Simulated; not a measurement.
(001) slab of rocksalt MgSe, 8.2 Å thick as cut, bare faces

PAW, plane waves, no spin–orbit coupling unless named; atoms relaxed with PBEsol, the curve by HSE06. The curve holds the local part of the PAW potentials, so its shape inside matter depends on the files.

```yaml
crystal:
  lattice:
    - [2.72487, 2.72487, 0.00000]
    - [-2.72487, 2.72487, 0.00000]
    - [0.00000, 0.00000, 21.17462]
  atoms:
    - { symbol: Se, position: [0.50004, 0.50017, 0.30180] }
    - { symbol: Se, position: [0.49956, 0.49973, 0.56211] }
    - { symbol: Se, position: [0.99961, 0.99982, 0.43883] }
    - { symbol: Se, position: [0.99980, 0.99952, 0.69913] }
    - { symbol: Mg, position: [0.00023, 0.00073, 0.31535] }
    - { symbol: Mg, position: [0.99969, 0.99967, 0.57073] }
    - { symbol: Mg, position: [0.49979, 0.49986, 0.43027] }
    - { symbol: Mg, position: [0.49982, 0.49969, 0.68558] }
```

Planar mean of the electrostatic potential energy along the normal, from the vacuum level:

```json
{"z (Å)": "0.00", "v (eV)": "0.00"}
{"z (Å)": "0.29", "v (eV)": "0.00"}
{"z (Å)": "0.74", "v (eV)": "0.00"}
{"z (Å)": "1.03", "v (eV)": "0.00"}
{"z (Å)": "1.32", "v (eV)": "0.00"}
{"z (Å)": "1.76", "v (eV)": "0.00"}
{"z (Å)": "2.06", "v (eV)": "0.00"}
{"z (Å)": "2.35", "v (eV)": "0.00"}
{"z (Å)": "2.65", "v (eV)": "0.00"}
{"z (Å)": "3.09", "v (eV)": "0.00"}
{"z (Å)": "3.38", "v (eV)": "-0.01"}
{"z (Å)": "3.68", "v (eV)": "-0.02"}
{"z (Å)": "4.12", "v (eV)": "-0.07"}
{"z (Å)": "4.41", "v (eV)": "-0.16"}
{"z (Å)": "4.71", "v (eV)": "-0.37"}
{"z (Å)": "5.15", "v (eV)": "-1.30"}
{"z (Å)": "5.44", "v (eV)": "-3.05"}
{"z (Å)": "5.73", "v (eV)": "-6.31"}
{"z (Å)": "6.18", "v (eV)": "-10.72"}
{"z (Å)": "6.47", "v (eV)": "-13.92"}
{"z (Å)": "6.76", "v (eV)": "-14.40"}
{"z (Å)": "7.06", "v (eV)": "-10.75"}
{"z (Å)": "7.50", "v (eV)": "-4.09"}
{"z (Å)": "7.79", "v (eV)": "-2.83"}
{"z (Å)": "8.09", "v (eV)": "-3.22"}
{"z (Å)": "8.53", "v (eV)": "-7.91"}
{"z (Å)": "8.82", "v (eV)": "-12.70"}
{"z (Å)": "9.12", "v (eV)": "-14.80"}
{"z (Å)": "9.56", "v (eV)": "-11.28"}
{"z (Å)": "9.85", "v (eV)": "-7.84"}
{"z (Å)": "10.15", "v (eV)": "-4.41"}
{"z (Å)": "10.59", "v (eV)": "-2.00"}
{"z (Å)": "10.88", "v (eV)": "-2.86"}
{"z (Å)": "11.18", "v (eV)": "-5.93"}
{"z (Å)": "11.47", "v (eV)": "-9.25"}
{"z (Å)": "11.91", "v (eV)": "-14.20"}
{"z (Å)": "12.20", "v (eV)": "-14.37"}
{"z (Å)": "12.50", "v (eV)": "-10.81"}
{"z (Å)": "12.94", "v (eV)": "-4.24"}
{"z (Å)": "13.23", "v (eV)": "-2.86"}
{"z (Å)": "13.53", "v (eV)": "-3.18"}
{"z (Å)": "13.97", "v (eV)": "-7.64"}
{"z (Å)": "14.26", "v (eV)": "-12.78"}
{"z (Å)": "14.56", "v (eV)": "-14.70"}
{"z (Å)": "14.85", "v (eV)": "-12.68"}
{"z (Å)": "15.29", "v (eV)": "-7.93"}
{"z (Å)": "15.59", "v (eV)": "-4.87"}
{"z (Å)": "15.88", "v (eV)": "-2.09"}
{"z (Å)": "16.32", "v (eV)": "-0.60"}
{"z (Å)": "16.62", "v (eV)": "-0.26"}
{"z (Å)": "16.91", "v (eV)": "-0.11"}
{"z (Å)": "17.35", "v (eV)": "-0.03"}
{"z (Å)": "17.65", "v (eV)": "-0.02"}
{"z (Å)": "17.94", "v (eV)": "-0.01"}
{"z (Å)": "18.38", "v (eV)": "0.00"}
{"z (Å)": "18.67", "v (eV)": "0.00"}
{"z (Å)": "18.97", "v (eV)": "0.00"}
{"z (Å)": "19.26", "v (eV)": "0.00"}
{"z (Å)": "19.70", "v (eV)": "0.00"}
{"z (Å)": "20.00", "v (eV)": "0.00"}
{"z (Å)": "20.29", "v (eV)": "0.00"}
{"z (Å)": "20.73", "v (eV)": "0.00"}
{"z (Å)": "21.03", "v (eV)": "0.00"}
```

Task: How far below the vacuum level do the top filled and the lowest empty level lie, by each functional?

Result: PBEsol: 5.41 and 3.39 eV (gap 2.03 eV, a 6×6×1 mesh); HSE06: 5.92 and 3.00 eV (gap 2.93 eV, a 4×4×1 mesh). Either level can be a surface state and not a band edge of the crystal.

Timing: of two timed runs behind this (inputs of 8 atoms), the shorter needed 18 s of wall time and the longer 23 s, on one NVIDIA H100 GPU, with 2 threads of AMD EPYC 7R13. Among them: HSE06 single point, 18 s. Launch command: `dft run in.yaml --threads 2 --pin off --max-ram 20900MiB --runs-dir r --events-out ev --progress --plain --backend cuda --devices 0, --max-vram 18GiB`. The hosts were shared with other jobs. The program was a development build.
